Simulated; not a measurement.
Method: DFT PBE, scalar-relativistic, plane waves, PAW, and for the lanthanide a 4f-in-core norm-conserving potential. All cells share a 690 eV cutoff and Γ-centred k meshes spaced at most about 0.3 Å⁻¹ (about 0.25 or finer for metals, 2π included). No spin polarisation in the final relaxations.

Temperature and zero-point effects are left out. All come from trial cells, and lower structures may exist.

Question: Which of these relaxed structures of SmTaO₃ is the lowest in energy?
A.

```
CELL_PARAMETERS angstrom
4.03525 0.00000 0.00000
0.00000 4.03525 0.00000
0.00000 0.00000 4.03525
ATOMIC_POSITIONS crystal
Sm 0.00000 0.00000 0.00000
Ta 0.50000 0.50000 0.50000
O 0.50000 0.50000 0.00000
O 0.00000 0.50000 0.50000
O 0.50000 0.00000 0.50000
```

B.

```
CELL_PARAMETERS angstrom
2.76057 1.59382 2.59866
-2.76057 1.59382 2.59866
0.00000 -3.18764 2.59866
ATOMIC_POSITIONS crystal
Sm 0.99396 0.99396 0.99396
Ta 0.58931 0.58931 0.58931
O 0.09308 0.59933 0.59933
O 0.59933 0.59933 0.09308
O 0.59933 0.09308 0.59933
```

Answer: B. It has space group R3m (No. 160); the next, A, with the cubic perovskite type, space group Pm-3m (No. 221), lies 60 meV/atom higher. Counting O atoms around Sm and Ta (those within 1.25 times the shortest such distance or 1.15 times the sum of covalent radii, 1.27 where that leaves under three; a plus sign parts nearer from farther groups), the lowest has Sm 3+6, Ta 6 and the next has Sm 12, Ta 6.

Spin–orbit coupling, which can matter for Ta, is left out. A magnetic state wasn't ruled out in cells without spin, among them Pm-3m. Cells relaxed within their symmetry can be saddle points. Some candidate types were left out of the draw beforehand, so a known form may be missing.

The lanthanide is trivalent by construction, without f bands, f moments or other valences.

Timing: of two of the runs behind this (PBE cell relaxation; inputs of 5 atoms), the shorter needed 1.7 min of wall time and the longer 12 min, on one thread of Intel Xeon at 2.5 GHz (Skylake/Cascade Lake). Launch command: `dft run input.yaml --threads 1 --pin off --max-ram 2560MiB --backend cpu --events-out ev --progress --plain --runs-dir out`. The hosts were shared, and the program was a development build.
